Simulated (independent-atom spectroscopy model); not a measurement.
BaIBr: microprobe k-ratios

Material: BaIBr, density 4.966 g/cm³ (from a DFT-relaxed cell). k-ratios are calculated against notional pure-element standards by Monte Carlo with 8000 tracks; absorption is included, secondary fluorescence is not, and H to Be give no line.

Beam 20 keV at normal incidence, take-off angle 40°.

```csv
line,mass share (%),k-ratio,k / mass fraction,escaping fraction,mean depth (nm)
Ba Lα,39.9,0.383,0.96,0.88,520
I Lα,36.9,0.353,0.96,0.84,530
Br Lα,23.2,0.115,0.50,0.31,600
```

Run: 0.96 s of CPU time on 1 thread of Intel(R) Xeon(R) Processor @ 2.60GHz (shared host), peak memory 0.87 GiB. The time includes the standards where they had not yet been cached.
